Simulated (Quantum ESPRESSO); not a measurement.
**Y2MgSe4: field gradients at the nuclei**

```xyz
14
Lattice="0.0000 5.8178 5.8178 5.8178 0.0000 5.8178 5.8178 5.8178 0.0000" Properties=species:S:1:pos:R:3 pbc="T T T"
Y      4.3633     7.2722     4.3633
Y      7.2722     7.2722     7.2722
Y      7.2722     4.3633     4.3633
Y      4.3633     4.3633     7.2722
Mg     2.9089     2.9089     2.9089
Mg     0.0000     0.0000     0.0000
Se     7.3243     7.3243    10.1290
Se     7.2201     4.4155     7.2201
Se    10.1290    10.1290    10.1290
Se     4.4155     7.2201     7.2201
Se     7.3243    10.1290     7.3243
Se     7.2201     7.2201     4.4155
Se    10.1290     7.3243     7.3243
Se     4.4155     4.4155     4.4155
```
Geometry: a computed entry of the Materials Project; it was not checked against measured cells. It is Y2MgSe4 in Fd-3m; whether this form has been observed was not checked. Stability against distortions was not tested. The run has no spin polarisation.

Principal values are ordered |Vxx| ≤ |Vyy| ≤ |Vzz|, η = (Vxx − Vyy)/Vzz, and C_Q = eQVzz/h is given by its size. Cores are frozen. Y, Se had no test against all-electron runs.

Quadrupole moments taken as inputs (sizes, barn, from the tables of PySCF and pymatgen): ²⁵Mg 0.199.

Task: What do the calculations give at each independent site (field gradients by the PAW reconstruction of the field gradient on a scalar-relativistic PBE ground state (a modified build of Quantum ESPRESSO, JTH datasets), 20 Ha, k-mesh 4×4×4 through Γ)?

Result: 
```
site                               site symmetry  Vzz (10²¹ V/m²)   η_Q  ∣C_Q∣ (MHz)
---------------------------------  -------------  ---------------  ----  -----------
Y (atoms 1, 2, 3, 4)                         -3m             0.75  0.00            –
Mg (atoms 5, 6)                             -43m                0     –     0 (²⁵Mg)
Se (atoms 7, 8, 9, 10, 11, 12, …)             3m             7.32  0.00            –
```
